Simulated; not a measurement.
Sb: stiffness from a series of strains

```xyz
1
Lattice="3.1600 0.0000 0.0000 0.0000 3.1600 0.0000 0.0000 0.0000 3.1600" Properties=species:S:1:pos:R:3 pbc="T T T"
Sb    0.0000    0.0000    0.0000
```

The conventional cell has a = 3.160 Å, b = 3.160 Å, c = 3.160 Å, α = 90.00°, β = 90.00°, γ = 90.00°. Around Sb (atom 1) lie 6 Sb at 3.16 Å.

The geometry is COD entry 9013008, unchecked; take it as a test cell.

No spin–orbit coupling, which matters for the heavy atoms here.

Theory: DFT, PBEsol, all-electron LAPW, scalar-relativistic.

Sampling and basis: a Γ-centred 13×13×13 k mesh, Fermi–Dirac smearing of 0.05 eV, basis error target 1 meV/atom, no spin polarisation.

The strain is applied along the Cartesian axes of the cell as listed (γ is the engineering shear, twice εxy = εyz = εzx). Fractional coordinates are held (clamped ions).

σ is the change of stress from the unstrained cell, whose pressure is -4.90 GPa (positive in compression); in σ tension is positive, so slopes are stress–strain coefficients at that pressure. In a metal the k mesh adds noise.

Only quantities that a quadratic follows smoothly over the whole series are listed; rougher ones are left out.

```
      γ  σxy (GPa)
-0.0300      -0.45
-0.0200      -0.30
-0.0100      -0.14
 0.0000       0.00
 0.0100       0.15
 0.0300       0.52
```

Q: Fit the series and read off the stiffness at zero strain.

A: Least-squares fits y = p0 + p1 x + p2 x² to the rows give σxy (GPa): p1 = 16, p2 = 38. So C44 (clamped ions) = 16 GPa.

Q: One run, at γ = 0.0200, is withheld. Predict its row.

A: The fits give 0.34; the run gave 0.34.

Timing: 7 timed runs behind this took 9.9 to 18 s of wall time each (median 12 s), on one thread of Arm Neoverse V1 or Intel Xeon Platinum 8488C (Sapphire Rapids). Launch command: `dft run input.yaml --threads 1 --pin off --max-ram 3072MiB --backend cpu --events-out ev --progress --plain --runs-dir out`. The hosts were shared, and the program was a development build.
